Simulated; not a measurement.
**Profile along the K–O line in K3AuO (anti-perovskite)**

K3AuO (anti-perovskite)

```yaml
crystal:
  lattice:
    - [5.22439, 0.00000, 0.00000]
    - [0.00000, 5.22439, 0.00000]
    - [0.00000, 0.00000, 5.22439]
  atoms:
    - { symbol: K, position: [0.00000, 0.50000, 0.50000] }
    - { symbol: K, position: [0.50000, 0.00000, 0.50000] }
    - { symbol: K, position: [0.50000, 0.50000, 0.00000] }
    - { symbol: Au, position: [0.00000, 0.00000, 0.00000] }
    - { symbol: O, position: [0.50000, 0.50000, 0.50000] }
```

Fields along a shortest K–O line of a {100} plane (2.61 Å), from K to O, interpolated on the slice's grid (step about 0.2 Å). These are r2SCAN (plane waves to 500 eV, PAW, scalar-relativistic) values and carry that method's errors. k mesh 7×7×7. These are valence fields of a PAW run, semicore shells included where kept as valence: close to a nucleus they are smooth pseudo fields. K3AuO is run without spin polarisation and with no Hubbard U. K3AuO was relaxed with its symmetry unable to fall. Spin-orbit coupling is left out, though Au is heavy.

| distance from K (Å) | valence electron density (e/Å³) | electron localisation function |
|---|---|---|
| 0.00 | 4.02 | x |
| 0.26 | 4.17 | x |
| 0.52 | 3.06 | 0.87 |
| 0.78 | 1.23 | 0.84 |
| 1.04 | 0.35 | 0.35 |
| 1.30 | 0.17 | 0.06 |
| 1.57 | 0.28 | 0.40 |
| 1.83 | 0.81 | 0.79 |
| 2.09 | 2.72 | 0.81 |
| 2.35 | 6.15 | x |
| 2.61 | 7.49 | x |

x: too close to a nucleus for the ELF to mean much.

Density on the K–O line (2.61 Å) at its midpoint: 0.17 e/Å³. ELF at that point: 0.06. Character of the K–O contact (rough rule: ELF there above 0.7 covalent, below 0.2 ionic, polar between): closed-shell (ionic).
